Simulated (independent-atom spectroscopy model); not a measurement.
## X-ray reflectivity of Be / HfN / MgO / SiC

Model calculation of the specular X-ray reflectivity by Parratt recursion with Névot-Croce roughness and Henke factors; no beam divergence or background; θ is the grazing angle of incidence, not 2θ. Photon energy 8047.8 eV; layers from the top.

```csv
layer,density (g/cm³),thickness (nm),roughness of its top (nm)
Be,1.76,6.02,0.11
HfN,12.27,7.29,0.48
MgO,3.14,11.3,0.49
SiC,3.21,substrate,0.84
```

```
θ (°)  log₁₀ R
 0.09    -0.01
 0.13    -0.01
 0.17    -0.01
 0.21    -0.02
 0.25    -0.03
 0.29    -0.07
 0.33    -0.13
 0.37    -0.21
 0.41    -0.32
 0.45    -0.47
 0.49    -0.63
 0.53    -0.82
 0.57    -1.02
 0.61    -1.28
 0.65    -1.61
 0.69    -2.06
 0.73    -2.65
 0.77    -2.80
 0.81    -2.48
 0.85    -2.29
 0.89    -2.22
 0.93    -2.24
 0.97    -2.31
 1.01    -2.44
 1.05    -2.61
 1.09    -2.80
 1.13    -3.00
 1.17    -3.22
 1.21    -3.48
 1.25    -3.84
 1.29    -4.39
 1.33    -4.40
 1.37    -3.89
 1.41    -3.57
 1.45    -3.39
 1.49    -3.32
 1.53    -3.32
 1.57    -3.39
 1.61    -3.52
 1.65    -3.73
```

The reflectivity stays below one half from 0.41° on. Away from its ends the grid shows 2 minima deeper than 0.02 in log₁₀ R, and log₁₀ R is -3.7 at 1.65°.
